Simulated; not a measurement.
# RaTe in the CrB-type structure

Level of theory: DFT, PBE, scalar-relativistic, no spin polarisation; plane waves to 600 eV with PAW datasets, 6×6×4 k-mesh, Gaussian smearing of 0.05 eV. The datasets are the program's generated set soft_2.

```
Ra Te
1.0
     2.33205   -6.81578    0.00000
     2.33205    6.81578    0.00000
     0.00000    0.00000    5.59450
Ra Te
2 2
Direct
  0.88016 0.11984 0.25000
  0.11984 0.88016 0.75000
  0.61844 0.38156 0.25000
  0.38156 0.61844 0.75000
```

This is a trial structure: the heavier alkaline earths' oxides and chalcogenides take the rock-salt structure.

The cell above was scaled in volume, and shape and atoms were relaxed at each volume within its symmetry. Energies are counted from the cell above.

The cell is relaxed to zero pressure at this level.

```csv
V (Å³/atom),ΔE (meV/atom),P (GPa),gap on the mesh (eV)
42.02,?,?,?
42.68,5.7,1.11,1.62
43.57,1.3,0.50,1.65
44.46,0.0,0.00,1.68
45.35,1.3,-0.46,1.70
46.24,4.8,-0.80,1.74
47.57,13.1,-1.17,1.78
48.91,23.6,-1.30,1.73
```

(1) Fill in the withheld row.

(2) Can a bulk modulus be trusted from these points?

Answers:

(1) ΔE (meV/atom): 11.1, P (GPa): 1.56, gap on the mesh (eV): 1.60.

(2) No. The energies are smooth (scatter 0.10 meV/atom), but the fit's B0′ of 9.1 is out of the usual range: the curve is too flat or too lopsided over this range, as for soft or weakly bound crystals, and a third-order form can't fix it.

Semilocal functionals underestimate band gaps, commonly by a third or more. These numbers lack spin–orbit coupling.

Wall-clock times with 4 atoms in the input, where recorded: PBE fixed-volume relaxation (7 runs), 38 to 65 s each; PBE single point, 73 s. They ran on 2 threads of Intel Xeon 6975P-C (Granite Rapids). Launch command: `dft run input.yaml --threads 2 --pin off --max-ram 3072MiB --backend cpu --events-out ev --progress --plain --runs-dir out`. Each time covers all that its run computed. The hosts were shared with other jobs. The program was a development build.
